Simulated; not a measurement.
# Does relaxation matter for the field gradients of ZnS with Au replacing Zn?

Start: a supercell of ZnS (space group P6_3mc) built from a COD entry (the entry's cell lengths or inner coordinates differ somewhat from later room-temperature determinations), with all atoms left at the host's positions.

Space group P31m (No. 157); a = 6.6026, c = 18.6900 Å, γ = 120.00°.

| site | Wyckoff | site symmetry | x | y | z |
| --- | --- | --- | --- | --- | --- |
| Zn1 | 3c | ..m | 0.6667 | 0.6667 | 0.0000 |
| Zn4 | 3c | ..m | 0.6667 | 0.6667 | 0.5000 |
| Au | 1a | 3.m | 0.0000 | 0.0000 | 0.1667 |
| Zn8 | 2b | 3.. | 0.3333 | 0.6667 | 0.1667 |
| Zn10 | 3c | ..m | 0.0000 | 0.6667 | 0.6667 |
| Zn13 | 3c | ..m | 0.0000 | 0.6667 | 0.3333 |
| Zn16 | 1a | 3.m | 0.0000 | 0.0000 | 0.8333 |
| Zn17 | 2b | 3.. | 0.3333 | 0.6667 | 0.8333 |
| S19 | 3c | ..m | 0.6667 | 0.6667 | 0.1250 |
| S22 | 3c | ..m | 0.6667 | 0.6667 | 0.6250 |
| S25 | 1a | 3.m | 0.0000 | 0.0000 | 0.2917 |
| S26 | 2b | 3.. | 0.3333 | 0.6667 | 0.2917 |
| S28 | 3c | ..m | 0.0000 | 0.6667 | 0.7917 |
| S31 | 3c | ..m | 0.0000 | 0.6667 | 0.4583 |
| S34 | 1a | 3.m | 0.0000 | 0.0000 | 0.9583 |
| S35 | 2b | 3.. | 0.3333 | 0.6667 | 0.9583 |

One atom of each set is listed.

Computed with an electronic-structure code: DFT, PBE, plane waves and PAW, scalar-relativistic, 420 eV cutoff, Γ-centred 3×3×1 k-points, Fermi–Dirac smearing 0.01 eV, cell charge +1.

The largest force at the start is 1.1 eV/Å. Relaxing the ions at fixed cell moves them by 0.104 Å at most (atom 25, S) and 0.037 Å rms.

| site | moved (Å) | first shell before | first shell after | V_zz before (10²¹ V/m²) | η before |
| --- | --- | --- | --- | --- | --- |
| Zn1 | 0.047 | 4 S at 2.33–2.34 Å | 4 S at 2.32–2.36 Å | 1.03 | 0.21 |
| Au | 0.017 | 4 S at 2.33–2.34 Å | 4 S at 2.42–2.43 Å | 8.18 | 0.00 |
| Zn13 | 0.034 | 4 S at 2.33–2.34 Å | 4 S at 2.32–2.33 Å | 0.49 | 0.29 |
| Zn17 | 0.033 | 4 S at 2.33–2.34 Å | 4 S at 2.33–2.35 Å | 0.70 | 0.00 |
| S19 | 0.087 | 3 Zn at 2.33–2.34 Å, 1 Au at 2.33 Å | 3 Zn at 2.31–2.36 Å, 1 Au at 2.43 Å | 2.32 | 0.47 |
| S25 | 0.104 | 3 Zn at 2.33 Å, 1 Au at 2.34 Å | 3 Zn at 2.33 Å, 1 Au at 2.42 Å | 5.85 | 0.00 |
| S28 | 0.005 | 4 Zn at 2.33–2.34 Å | 4 Zn at 2.33 Å | 0.70 | 0.05 |
| S31 | 0.014 | 4 Zn at 2.33–2.34 Å | 4 Zn at 2.32–2.34 Å | 1.91 | 0.02 |
| S34 | 0.004 | 4 Zn at 2.33–2.34 Å | 4 Zn at 2.33–2.35 Å | 0.23 | 0.00 |
| S35 | 0.021 | 4 Zn at 2.33–2.34 Å | 4 Zn at 2.32–2.35 Å | 0.98 | 0.00 |

Problem. What are V_zz and η after the relaxation?

Solution. 

| site | V_zz after | η after | change of V_zz |
| --- | --- | --- | --- |
| Zn1 | 1.65 | 0.09 | +0.62 |
| Au | 7.40 | 0.00 | -0.78 |
| Zn13 | 0.66 | 0.45 | +0.17 |
| Zn17 | 1.11 | 0.00 | +0.41 |
| S19 | 2.24 | 0.40 | -0.08 |
| S25 | 5.94 | 0.00 | +0.09 |
| S28 | 0.53 | 0.12 | -0.17 |
| S31 | 1.78 | 0.05 | -0.13 |
| S34 | -0.12 | 0.00 | -0.35 |
| S35 | 0.72 | 0.00 | -0.26 |

The largest change of V_zz is on Au, from 8.18 to 7.40. In per cent, |V_zz| changes by -9 on Au, -3 to +2 on S (all sites that start above 2). On Zn13 V_xx and V_yy change places (or their axes turn by over 50°), so the two values of η hide a larger change. V_zz changes sign on S34 (same axis). The table leaves out 6 of the 16 sites, with |V_zz| up to 1.25; their tensors move by 0.20 at most along any direction. The statements above cover all sites. The host's own positions weren't relaxed first, so part of the change far from the defect can be the host's relaxation.

The run isn't spin-polarised, and a state with spin may lie lower. The defect repeats with the cell of 36 atoms, so it feels its images: sites between two images don't show the values beside a lone defect, and zeros or small values of η there can come from the images' arrangement. S and Zn carry a gradient in the pure host already, so the values there aren't the defect's effect alone. A uniform background compensates the cell's charge. The defect cell has no gap above 0.1 eV on its mesh, so the values can hang on the smearing and the k-mesh. Spin–orbit coupling is left out, which by the program's warning shifts gradients at and beside heavy atoms such as Au by some per cent, and by up to a factor of two.
Before: The neighbours have not yet relaxed around the defect (largest force 1.1 eV/Å), so a real crystal will differ.
After: The relaxation keeps the site symmetry 3m of the start, so the impurity can move only along its axis; a distortion that would localise the partly filled state isn't explored.

Run times: of two timed runs behind this (inputs of 36 atoms), the shorter took 2 min of wall time and the longer 4.4 min, on one thread of Arm Neoverse V1. Launch command: `dft run input.yaml --threads 1 --pin off --max-ram 3072MiB --backend cpu --events-out ev --progress --plain --runs-dir out`. The machines were shared, so the times are rough. The program was a development build.
